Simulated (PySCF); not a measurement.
A molecule has these computed properties:

| Item | Result |
|---|---|
| mean static polarisability (PBE0/def2-TZVP, PySCF; gas phase, geometry B3LYP-D3(BJ)/def2-SVP) | 62.9 bohr³ |
| highest occupied level (PBE0/def2-TZVP, PySCF; gas phase, geometry B3LYP-D3(BJ)/def2-SVP) | -7.09 eV |
| highest occupied level (PBE/def2-TZVP, PySCF; gas phase, geometry B3LYP-D3(BJ)/def2-SVP) | -6.00 eV |
| orbital gap (PBE/def2-TZVP, PySCF; gas phase, geometry B3LYP-D3(BJ)/def2-SVP) | 4.17 eV |
| mean static polarisability (PBE/def2-TZVP, PySCF; gas phase, geometry B3LYP-D3(BJ)/def2-SVP) | 64.7 bohr³ |
| orbital gap (PBE0/def2-TZVP, PySCF; gas phase, geometry B3LYP-D3(BJ)/def2-SVP) | 6.22 eV |
| dipole moment (PBE0/def2-TZVP, PySCF; gas phase, geometry B3LYP-D3(BJ)/def2-SVP) | 2.35 D |
| dipole moment (PBE/def2-TZVP, PySCF; gas phase, geometry B3LYP-D3(BJ)/def2-SVP) | 2.27 D |

### Question
Which substance is it?
A. C5H10 (SMILES C[C@H]1C[C@@H]1C)
B. C5H7N (SMILES CC1=CCN=C1)
C. C2H9NOSi (SMILES CN(C)[SiH2]O)
D. C3H3BFNO (SMILES FB1N=CC=CO1)

### Answer
B, C5H7N (SMILES CC1=CCN=C1). The others differ: C3H3BFNO (SMILES FB1N=CC=CO1) has dipole moment 3.94 D (PBE/def2-TZVP, PySCF) and orbital gap 3.11 eV (PBE/def2-TZVP, PySCF); C2H9NOSi (SMILES CN(C)[SiH2]O) has orbital gap 4.96 eV (PBE/def2-TZVP, PySCF; gas phase, geometry r2SCAN-D4/def2-SVP) and highest occupied level -5.18 eV (PBE/def2-TZVP, PySCF; gas phase, geometry r2SCAN-D4/def2-SVP); C5H10 (SMILES C[C@H]1C[C@@H]1C) has dipole moment 0.12 D (PBE/def2-TZVP, PySCF; gas phase, geometry PBE0-D3(BJ)/def2-SVP) and orbital gap 7.05 eV (PBE/def2-TZVP, PySCF; gas phase, geometry PBE0-D3(BJ)/def2-SVP).
